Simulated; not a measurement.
**A decomposition energy, worked out: ZrB6**

The calculation used DFT PBE, scalar-relativistic, plane waves, PAW. Settings: cutoff 420 eV, Γ-centred meshes spaced at most about 0.3 Å⁻¹, and about 0.25 Å⁻¹ or finer for metals (2π included), Gaussian smearing. No spin polarisation.

Energies over the elements count from the elements' standard structures at the same level, with no fitted energy shifts.

These are static total energies at zero pressure.

A trial structure of ZrB6 (reached from: CaB6 type (Pm-3m); relaxed: space group Pm-3m (No. 221), a = 4.052 Å) has a formation energy of -0.023 eV/atom. It holds B–B bonds in all directions (shortest 1.60 Å). At its composition the lowest mixture among the elements and 3 reference phases computed alike (others may be missing) consists of these:

```
        phase             source  ΔE_f (eV/atom)
    B (solid)            element           0.000
ZrB2 (P6/mmm)  Materials Project          -1.019
```

Question: Write the balanced decomposition and find its energy per atom, per formula unit and per mole of formula units.

Answer: Balancing Zr and B gives ZrB6 → 4 B + ZrB2. The left side holds 7 atoms, and the products take 4/7 (B) and 3/7 (ZrB2) of them. The mixture therefore lies at 4/7 × (0.000) + 3/7 × (-1.019) = -0.437 eV/atom. The reaction energy is -0.437 − (-0.023) = -0.414 eV/atom. Times 7 atoms that is -2.898 eV per ZrB6, and times 96.485 it is -280 kJ per mole of ZrB6. Decomposition is downhill, so the trial structure is unstable against this mixture.
